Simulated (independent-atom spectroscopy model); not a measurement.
Calculated: angle-resolved photoelectron peak ratio of a uniform film on a substrate, with effective attenuation lengths from TPP-2M inelastic mean free paths (nominal band gaps) corrected for elastic scattering by the single-scattering albedo, Dirac-Hartree-Slater cross sections, magic-angle geometry in the dipole approximation. Angles are from the surface normal. Film CoSi₂ (4.88 g/cm³) on GaN (6.15 g/cm³), photon energy 1486.7 eV, peaks Co 2p3/2 (film) and Ga 2p3/2 (substrate).

Attenuation lengths: 1.22 nm for the film peak in the film, 0.726 nm for the substrate peak in the film and 0.707 nm in the substrate.

**Question.** The model is R = R∞·[1 − exp(−d/(L_f cos θ))]/exp(−d/(L_s cos θ)), with L_f and L_s the lengths of the film and substrate peaks in the film, and R∞ = 0.5730 the ratio of the two bulk signals. How thick is the film?

```
emission angle (°)  film/substrate ratio
                 0                  7.27
                10                  7.63
                20                  8.89
                30                  11.7
                40                  18.5
                45                  25.5
                50                  38.5
                55                  66.0
```

**Answer.** d = 2.0 nm. At normal emission 1 − exp(−d/L_f) = 0.806 and exp(−d/L_s) = 0.0635, which gives R ≈ 7.27.
